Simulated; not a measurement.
**Question.** Write an input for a single-point calculation of PaAu with PBEsol (scalar-relativistic), a cutoff of 420 eV (density cutoff 4 times that), a Γ-centred 8×8×8 mesh and Gaussian smearing of 0.05 eV, with collinear spin, starting moments 2.00, 2.00, 0.00, 0.00 μB on the atoms in order. Forces, stress and eigenvalues are wanted, and also Löwdin populations. The structure:
```
CELL_PARAMETERS angstrom
0.0000000000 3.6173544767 3.6173544767
3.6173544767 0.0000000000 3.6173544767
3.6173544767 3.6173544767 0.0000000000
ATOMIC_POSITIONS crystal
Pa 0.7500000000 0.7500000000 0.7500000000
Pa 0.5000000000 0.5000000000 0.5000000000
Au 0.0000000000 0.0000000000 0.0000000000
Au 0.2500000000 0.2500000000 0.2500000000
```

**Answer.** 
```yaml
crystal:
  lattice:
    - [0.0, 3.6173544767, 3.6173544767]
    - [3.6173544767, 0.0, 3.6173544767]
    - [3.6173544767, 3.6173544767, 0.0]
  atoms:
    - { symbol: Pa, position: [0.75, 0.75, 0.75], spin: 2.0 }
    - { symbol: Pa, position: [0.5, 0.5, 0.5], spin: 2.0 }
    - { symbol: Au, position: [0.0, 0.0, 0.0] }
    - { symbol: Au, position: [0.25, 0.25, 0.25] }
basis:
  ecutwfc: 420
  ecutrho_ratio: 4
kpoints:
  mp_grid: { grid: [8, 8, 8] }
hamiltonian:
  xc: pbesol
scf:
  occupations: { method: gaussian, width: 0.05 }
output:
  forces: true
  stress: true
  eigenvalues: true
  populations: true
magnetization:
  spin_polarized: true
```

Run as written, it has 64 valence electrons, 1837 plane waves at Γ, 48 symmetry operations and 29 irreducible k-points; it took 13 SCF iterations in all. 

The cell came from substitution into a structure type; no database entry of this phase was matched, which doesn't show that none exists.

The PBEsol single point behind this (4 atoms in its input) took 7.8 s of wall time on 4 threads (processor not recorded). The program was a development build.
